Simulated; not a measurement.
Ga$_{2}$O$_{3}$ in space group C2/m (No. 12; Pearson symbol mS20) at seven volumes, r²SCAN (plane waves, PAW), shape and atoms relaxed at each. One row is withheld.

```
V (Å³/atom)  P (GPa)  gap on the k-mesh (eV)
-----------  -------  ----------------------
9.560          19.31                    3.81
9.875          12.45                    3.55
10.190             ?                       ?
10.505         -0.01                    3.03
10.821         -5.08                    2.79
11.136         -9.45                    2.56
11.451        -13.19                    2.34
```

Q: Fit the shown pressures and predict the withheld one.

A: P = (3/2)B₀(x^(7/2) − x^(5/2))[1 + (3/4)(B′ − 4)(x − 1)] with x = (V₀/V)^(2/3). Least squares on the six rows gives V₀ = 10.509 Å³/atom, B₀ = 178 GPa, B′ = 3.14. At V = 10.190, x = 1.0208 and P = 5.76 GPa. The run itself gave 5.82 GPa.

Q: Do the same for the gap.

A: A parabola in y = ln(V/V₀) gives E_g = 3.03 + (-8.2)y + (1)y² eV; at y = -0.0308 that is 3.28 eV. The run gave 3.28 eV.

The cell was relaxed with r²SCAN under the symmetry of its start. Scalar-relativistic: spin–orbit coupling is off unless named, which matters more the heavier the elements.

Potentials: the later of the program's two PAW sets.
